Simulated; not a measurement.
Ra₃Cu (antiAuCu3 structure)

The computed numbers are results of PBEsol, scalar-relativistic (no spin polarisation) in a plane-wave PAW code at 600 eV, Γ-centred 6×6×6 mesh, 0.05 eV Gaussian smearing; PAW files: the program's generated set soft_2.

```cif
data_structure
_symmetry_space_group_name_H-M 'P 1'
_symmetry_Int_Tables_number 1
_cell_length_a 5.7021
_cell_length_b 5.7021
_cell_length_c 5.7021
_cell_angle_alpha 90.000
_cell_angle_beta 90.000
_cell_angle_gamma 90.000
_cell_volume 185.40
loop_
_atom_site_label
_atom_site_type_symbol
_atom_site_fract_x
_atom_site_fract_y
_atom_site_fract_z
_atom_site_occupancy
Ra1 Ra 0.00000 0.50000 0.50000 1
Ra2 Ra 0.50000 0.50000 0.00000 1
Ra3 Ra 0.50000 0.00000 0.50000 1
Cu1 Cu 0.00000 0.00000 0.00000 1
```

This is a trial structure made by placing the elements on a prototype's sites, so it needn't be the stable form.

Cell and atoms are those of this level's equilibrium.

Path: Γ–X–M–Γ–R–X | R–M, with Γ = (0.000, 0.000, 0.000), X = (0.000, 0.500, 0.000), M = (0.500, 0.500, 0.000), R = (0.500, 0.500, 0.500) in reciprocal vectors of the calculation's cell.

Problem. Is it a metal or an insulator, and if it has a gap, where are the band edges on this path?

Solution. A metal: bands cross the Fermi level.

Bands as a text map, energy in eV from the Fermi level (dashes), each leg drawn with the same width:
```
  5.57 |  ** *  *****   ***** *** *   *****   ****   
  5.14 |*****    *** *** ******* ***** ***  *********
  4.71 |****       *** *******************  *******  
  4.29 |  ***     ***  **** *  *  ****** *  ****  *  
  3.86 |******   ********* *******    *** *    *   **
  3.43 |***  ********* * ****** ******* ***********  
  3.00 |   ** ****  ******     ***     *****     ****
  2.57 |     ********* **         * ***  *****  ***  
  2.14 |***  *********** ******** *****   ***********
  1.71 |  ********      ***** *  **    *****    **   
  1.29 |      ***** *******    ** ***** *******   ***
  0.86 |     *    ******* *     ** *  ****     ******
  0.43 |  *********  *** **** **  *    *  **     * **
  0.00 |***------*****************------*--------****
 -0.43 |   ** *******   ***     * ** ** ****   **    
 -0.86 |     *      ****           *****    *********
 -1.29 |           *    ***     ***    **            
 -1.71 |  ***** ***        *  **         **          
 -2.14 |*********************************************
 -2.57 |      *****     *        *** *******  ****   
 -3.00 |     *           *      *   *       **       
 -3.43 |   **             **   *                     
 -3.86 |***                 ***                      
 -4.29 |                                             
 -4.71 |                                             
 -5.14 |                                             
 -5.57 |                                             
 -6.00 |                                             
        Γ      X      M      Γ      R      XR       M
```

The calculation's cell holds 79 valence electrons, an odd number. Without magnetic order each band takes two, so one stays part-filled and the crystal must be a metal. (Only strong correlation, outside this picture, could make a Mott insulator of it.)

No spin–orbit coupling, a notable omission for heavy elements.

The PBEsol single point behind this (4 atoms in its input) took 51 s of wall time on 4 threads (processor not recorded). The program was a development build.
